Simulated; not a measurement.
## MgZn2O3 and its competing phases

All numbers below come from an electronic-structure code, DFT PBE, scalar-relativistic, plane waves, PAW. Settings: cutoff 420 eV, Γ-centred meshes spaced at most about 0.3 Å⁻¹, and about 0.25 Å⁻¹ or finer for metals (2π included), Gaussian smearing. Spin is collinear in cells that carry moments; the others ran without spin or lost their moments.

Energies over the elements count from the elements' standard structures at the same level (O₂ as a molecule), with no fitted energy shifts.

All energies are static (0 K, no zero-point motion). The magnetic state reached may not be the lowest.

The competitors are the elements and 18 reference phases of this chemical system (from databases or known types, among them Mg15Zn, Mg2Zn, Mg2Zn11, Mg2ZnO3, Mg3Zn, Mg3ZnO4, Mg5Zn, MgO), relaxed at the same level; some compounds that the Crystallography Open Database lists (Mg21Zn25, Mg4Zn7) aren't among them, so the margin is a lower bound.

The candidate was reached from: random cell.

```cif
data_structure
_symmetry_space_group_name_H-M 'P 1'
_symmetry_Int_Tables_number 1
_cell_length_a 3.8392
_cell_length_b 3.8392
_cell_length_c 6.0517
_cell_angle_alpha 90.000
_cell_angle_beta 90.000
_cell_angle_gamma 120.000
_cell_volume 77.25
loop_
_atom_site_label
_atom_site_type_symbol
_atom_site_fract_x
_atom_site_fract_y
_atom_site_fract_z
_atom_site_occupancy
Mg1 Mg 0.00000 0.00000 0.00000 1
Zn1 Zn 0.33333 0.66667 0.31233 1
Zn2 Zn 0.33333 0.66667 0.68767 1
O1 O 0.00000 0.00000 0.50000 1
O2 O 0.66667 0.33333 0.00000 1
O3 O 0.33333 0.66667 0.00000 1
```

Question: Into what would it decompose?

Answer: Its formation energy is -0.615 eV/atom. The lowest competing mixture at this composition is this:

```tsv
phase	space group	source	share of atoms	ΔE_f (eV/atom)
MgO	Fm-3m (No. 225)	Materials Project	0.3333	-2.685
ZnO	P6_3mc (No. 186)	COD	0.6667	-1.424
```

The mixture lies at -1.844 eV/atom, and the candidate lies at least 1.23 eV/atom above it. The candidate matches no cell in the subsets of the Crystallography Open Database and the Materials Project at hand. A phase this far over the hull is unlikely to be made. It carries parallel moments up to 0.3 μB.
